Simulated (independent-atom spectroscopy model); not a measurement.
# X-ray reflectivity of Ga₂O₃ / GaAs

Model calculation of the specular X-ray reflectivity by Parratt recursion with Névot-Croce roughness and Henke factors; no beam divergence or background; θ is the grazing angle of incidence, not 2θ. Photon energy 8047.8 eV; layers from the top.

```
layer  density (g/cm³)  thickness (nm)  roughness of its top (nm)
Ga₂O₃             5.13            4.22                        0.4
 GaAs             5.32       substrate                        0.8
```

```
θ (°)  log₁₀ R
  0.1    -0.01
 0.15    -0.01
  0.2    -0.02
 0.25    -0.03
  0.3    -0.09
 0.35    -0.87
  0.4    -1.29
 0.45    -1.60
  0.5    -1.85
 0.55    -2.07
  0.6    -2.26
 0.65    -2.43
  0.7    -2.59
 0.75    -2.73
  0.8    -2.87
 0.85    -2.99
  0.9    -3.11
 0.95    -3.23
    1    -3.33
 1.05    -3.44
  1.1    -3.53
 1.15    -3.63
  1.2    -3.72
 1.25    -3.81
  1.3    -3.90
 1.35    -3.98
  1.4    -4.06
 1.45    -4.15
  1.5    -4.23
 1.55    -4.31
  1.6    -4.39
 1.65    -4.47
  1.7    -4.54
 1.75    -4.62
  1.8    -4.70
 1.85    -4.77
  1.9    -4.84
 1.95    -4.92
    2    -4.99
 2.05    -5.06
```

The reflectivity stays below one half from 0.35° on. Away from its ends the grid shows no minima deeper than 0.02 in log₁₀ R, and log₁₀ R is -5.1 at 2.05°.
